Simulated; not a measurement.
# PaH₂ (fluorite structure)

Method: PBE+U (U_eff = 3 eV on Pa 5f), scalar-relativistic; collinear spin; PAW, 420 eV, Γ-centred 10×10×10 mesh, 0.05 eV Gaussian smearing; PAW files: the program's generated set soft_2.

```xyz
3
Lattice="0.0000 2.6898 2.6898 2.6898 0.0000 2.6898 2.6898 2.6898 0.0000" Properties=species:S:1:pos:R:3 pbc="T T T"
Pa    0.0000    0.0000    0.0000
H     1.3449    1.3449    1.3449
H     4.0348    4.0348    4.0348
```

The cell came from substitution into a structure type; whether the compound takes it is for experiment to say.

Magnetic state: ferromagnetic, site spin moments Pa 0.81 μB.

The run above is the reference. The same cell was run again with other input settings; several of them aren't fit for production, so the rows show the settings' effect and aren't properties of the material.

```tsv
keys changed	outcome	ΔE (meV/atom)	P (GPa)	gap on the mesh (eV)	cell moment (μB)	largest force component (eV/Å)	SCF iterations	rough core-seconds	new warnings
none (reference)	converged	0.0	0.0	metal	1.18	0.000	–	–	–
basis.ecutwfc: 420 → "300 eV"	converged	29.6	0.2	metal	1.18	0.000	41	60	cutoff below recommended; reached outside group
basis.ecutwfc: 420 → "500 eV"	converged	-1.3	0.0	metal	1.18	0.000	44	100	reached outside group
kpoints.mp_grid.grid: [10, 10, 10] → [3, 3, 3]; scf.occupations.method: "gaussian" → "methfessel_paxton"; scf.occupations.width: 0.05 → 0.005	converged	32.7	1.9	metal	1.67	0.000	44	13	reached outside group
scf.eigensolver.kind: "davidson"; basis.precision: "f64"	converged	0.0	0.0	metal	1.18	0.000	44	90	reached outside group
```

ΔE is the energy with the smearing extrapolated to zero. It is left out where the change alters the Hamiltonian or the spin treatment. The varied runs start from atomic densities (corrected by the program's trained start where that serves), with the default search for lower states unless a row changes it, while the reference went on from a saved state, so a magnet may end in another state whatever the setting.

What happens with these changes: kpoints.mp_grid.grid: [10, 10, 10] → [3, 3, 3]?

outcome converged, ΔE (meV/atom) 32.3, P (GPa) 1.9, gap on the mesh (eV) metal, cell moment (μB) 1.67, largest force component (eV/Å) 0.000, SCF iterations 132, rough core-seconds 18, new warnings minimisation begun; reached outside group.

3 further runs (cut off, refused for memory, with changed atoms or starts, or in doubt) are left out.

Of the reference: With a Hubbard U or exact exchange the result depends on the state in which the open shell ends, and a lower one can't be excluded. No spin–orbit coupling, a notable omission for heavy elements. The order of the orbitals lowers the symmetry, along an axis that is one of several equivalent ones. Site moments are of spin, integrated over atomic spheres. Outside insulating oxides and halides a U of this size tends to overlocalise the f electrons and swell the cell by several per cent or more; the magnetism that it makes in a metal isn't a prediction either.

Hardware for the timed runs behind this: 2 threads of Arm Neoverse V1. The hosts were shared, and the program was a development build.
